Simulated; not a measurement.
TaS2 (CdI2 type)

```yaml
crystal:
  lattice:
    - [3.32882, 0.00000, 0.00000]
    - [-1.66441, 2.88285, 0.00000]
    - [0.00000, 0.00000, 5.78549]
  atoms:
    - { symbol: Ta, position: [0.00000, 0.00000, 0.00000] }
    - { symbol: S, position: [0.33333, 0.66667, 0.26700] }
    - { symbol: S, position: [0.66667, 0.33333, 0.73300] }
```

Scan: atom 3 (S, nearest neighbour Ta at 2.466 Å; its periodic images, 3.3 Å or more away, move with it) is displaced along Cartesian z, direction (0.000, 0.000, 1.000) in Cartesian axes, by s. The other atoms stay.

Computed with PBE-D3(BJ) (plane waves to 420 eV, PAW, scalar-relativistic). k mesh 13×13×7 (Γ-centred), Fermi-Dirac smearing 0.05 eV. The energy includes the smearing's −TS. With partly filled bands, energies and forces of such displacements shift with the k mesh and the smearing. Spin-orbit coupling is left out, though Ta is heavy. TaS2 is run without spin polarisation. TaS2 was relaxed with its symmetry unable to fall. The zero of ΔE is the undisplaced structure. The last digit holds for this mesh only.

| s (Å) | ΔE (meV/cell) |
|---|---|
| -0.490 | 1288.1 |
| -0.392 | 884.1 |
| -0.294 | 530.7 |
| -0.196 | withheld |
| -0.098 | 65.7 |
| 0.000 | 0.0 |
| 0.098 | 72.4 |
| 0.196 | 298.9 |
| 0.294 | 692.3 |
| 0.392 | 1259.3 |
| 0.490 | 1995.0 |

**Question.** Fit a polynomial form (powers 2, 3, 4) to the given rows and predict ΔE at s = -0.196.

**Answer.** Least squares on the 10 given rows: ΔE = (7216)·s² + (3033)·s³ + (-1580)·s⁴, in meV/cell with s in Å; root-mean-square residual 3.18 meV/cell. At -0.196 the fit gives 252.0 meV/cell; the calculation gives 250.0 meV/cell, so the interpolation is off by 2.0 (+0.8 %). The quadratic term alone would give 277.2 meV/cell.

(A displaced cell: forces are minus the slopes of the energy, force constants its curvatures, and phonons follow from these.)
